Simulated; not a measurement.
InPd:
```yaml
crystal:
  lattice:
    - [3.26573, 0.00000, 0.00000]
    - [0.00000, 3.26573, 0.00000]
    - [0.00000, 0.00000, 3.27641]
  atoms:
    - { symbol: In, position: [0.50000, 0.50000, 0.50000] }
    - { symbol: Pd, position: [0.00000, 0.00000, 0.00000] }
```

Relaxed with r²SCAN.

Problem. Map the valence electron density (e/Å³), cut off at 5 on the plane through (0.500, 0.500, 0.500) spanned by u = [1, 0, 0] and v = [0, 1, 1] in lattice vectors, from r²SCAN (plane waves, PAW).

Solution. x is the fraction of u, y of v (the angle between them is 90°; rows are the nearest grid lines); atoms in the plane: In at (0.00, 0.00), Pd at (0.50, 0.50).
```
|99962000000026999|
|99951000000015999|
|99731000000013799|
|66310000000001366|
|21100000000000112|
|00000000000000000|
|00000000000000000|
|00000011111000000|
|00000135653100000|
|00001389998310000|
|00002799999720000|
|00003999999930000|
|00003999999930000|
|00002799999720000|
|00001389998310000|
|00000135653100000|
|00000011111000000|
|00000000000000000|
|00000000000000000|
|21100000000000112|
|66310000000001366|
|99731000000013799|
|99951000000015999|
|99962000000026999|
```
Scale: ten equal steps from 0.155 (start of '0') to 5.00 (end of '9'), in the order '0123456789'; x runs from 0.000 to 1.00, y from 0.000 (bottom) to 1.00 (top).

The density is the valence pseudo-density with augmentation charge, so density and ELF within about 1 Å of a nucleus are not all-electron values.

Space group P4/mmm (nearly CsCl type). The cell lies within 0.08 Å of space group Pm-3m (CsCl type), so the lower symmetry may be a remainder of the relaxation. The cell was relaxed with r²SCAN under the symmetry of its start. The run is not spin-polarised.

Potentials: the earlier of the program's two PAW sets. The files were generated under PBE; for other functionals the program regenerates the frozen cores, and for LDA and PBEsol the local potential too.
